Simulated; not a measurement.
A scan (energy against volume; even scaling of the relaxed cell, symmetry kept) gave these values. Method: PBEsol (plane waves to 420 eV, PAW, scalar-relativistic).

* **Bulk modulus B₀ (third-order Birch-Murnaghan fit)**: 183 GPa
* **Pressure derivative B₀′ (fit)**: 3.8
* **Equilibrium volume of the fit**: 17.52 Å³/atom

Q: Of these crystals, all scanned alike, which one is it?
A. Si (space group Pm-3n)
B. ScCo (CsCl type)
C. Nb (bcc, W type)

A: C, Nb (bcc, W type). The others have, for the bulk modulus: ScCo 133 GPa, Si 91.7 GPa

All were relaxed with their symmetry unable to fall. Nb is run without spin polarisation. ScCo is run without spin polarisation. Si was placed on the given prototype; in this space group it isn't among the measured cells at hand, so whether it has been observed is unchecked; the measured ambient cells at hand have space group No. 227. The relaxation of Nb began in P-1 and ended in this group.

(A scan under strain: stresses follow from slopes of the energy per volume, elastic moduli from its curvatures.)
